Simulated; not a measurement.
SrAlSi in space group P-6m2 (No. 187; Sr on 1a, Al on 1f, Si on 1d) under volume change, DFT-PBE with PAW potentials, shape and atoms relaxed at each volume.

```csv
V (Å³/atom),E − E(relaxed) (meV/atom),P (GPa)
22.684,36.0,5.58
23.432,15.2,3.43
24.179,3.6,1.58
24.927,0.0,0.00
25.675,3.2,-1.35
26.423,12.3,-2.49
27.171,26.2,-3.47
```

**Question.** What does a third-order Birch–Murnaghan fit give for V₀, B₀ and B′?

**Answer.** V₀ = 24.93 Å³/atom, B₀ = 48.4 GPa, B′ = 4.2.

The workflow started from a Materials Project entry (that database holds measured and hypothetical structures alike); the Crystallography Open Database copy checked does not list it. With Al and Si taken as one species the cell has the higher symmetry P6/mmm, so it may be an ordered model of a mixed-site phase. Whether it is the stable phase at ambient conditions was not checked. The cell was relaxed with PBE under the symmetry of its start; of distortions, only those at the zone centre were tested.

Potentials: the later of the program's two PAW sets.
